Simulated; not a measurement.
According to the unnamed program at the PBEsol level (PAW), IrRhN₂ in the trigonal phase (R-3m; Ir on 3b, Rh on 3a, N on 6c) relaxes to a = 2.863 Å, c = 18.825 Å. Ir has 6 nearest neighbours from 2.05 Å (octahedral); Rh has 2 nearest neighbours from 1.92 Å (linear). Its formation energy from the elements is 0.60 eV/atom, with no fitted shifts.

Electronic character: metallic (no gap). The magnetic state found is non-magnetic (starting moments vanished).

An equation-of-state fit gives a bulk modulus of 215 GPa. The highest mode at Γ lies at 714 cm⁻¹.

The start of the workflow was typed in or built on a structure type; neither database checked (COD, Materials Project) lists it. Whether it is the stable phase at ambient conditions was not checked. The cell keeps a stress of up to 0.3 GPa. The cell was relaxed with PBEsol under the symmetry of its start; its stability against distortions is not shown here. The workflow began spin-polarised and lost its moments. Its formation energy is positive at this level, so the cell may be metastable or incomplete. As this level gives no gap, phonon frequencies hold no LO–TO term and depend on the k-mesh and smearing (Fermi–Dirac, 0.1 eV here). The references are the lowest solids computed at this level, not always the standard phases (solids in place of the gases). Scalar-relativistic: spin–orbit coupling is off unless named, which matters more the heavier the elements.

Potentials: the earlier of the program's two PAW sets. The files were generated under PBE; for other functionals the program regenerates the frozen cores, and for LDA and PBEsol the local potential too.
